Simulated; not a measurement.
## Property card for two-dimensional Ti2F2N

Ti$_{2}$F$_{2}$N:
```yaml
crystal:
  lattice:
    - [2.90533, 0.00000, 0.00000]
    - [-1.45267, 2.51609, 0.00000]
    - [0.00000, 0.00000, 37.00000]
  atoms:
    - { symbol: F, position: [0.00000, 0.00000, 0.43073] }
    - { symbol: Ti, position: [0.66667, 0.33333, 0.46638] }
    - { symbol: N, position: [0.00000, 0.00000, 0.50000] }
    - { symbol: Ti, position: [0.33333, 0.66667, 0.53362] }
    - { symbol: F, position: [0.00000, 0.00000, 0.56927] }
```
The run is spin-polarised; directions of the spins, atom by atom: 0 + 0 + 0.
The layer is periodic in x and y and isolated along z.

Method: PBE (plane waves, PAW). Lattice and atoms are relaxed at this level; other levels are named.

### Structure

```
Property                                    Result
-------------------------------------  -----------
In-plane lattice                       a = 2.905 Å
Distance between the outermost nuclei       5.13 Å
```

### Electronic structure

```
Property                Result
--------------------  --------
Electronic character  metallic
Work function          4.99 eV
```

### Magnetism

```
Property                  Result
--------------  ----------------
Magnetic order     ferromagnetic
Net moment      0.07 μB per atom
```

Space group P-3m1 (M2XT2 MXene (hcp sites)-type). The layer was typed in or built on a layer type; whether it exists free-standing was not checked. The cell was relaxed with PBE under the symmetry of its start; whether a distortion lowers the energy is not shown. Magnetic state: ferromagnetic, the only order run, not a proven ground state. No Hubbard U is applied. The compound may be a true metal, but semilocal functionals without U, or a wrong spin order, can also close a gap.

Potentials: the later of the program's two PAW sets.
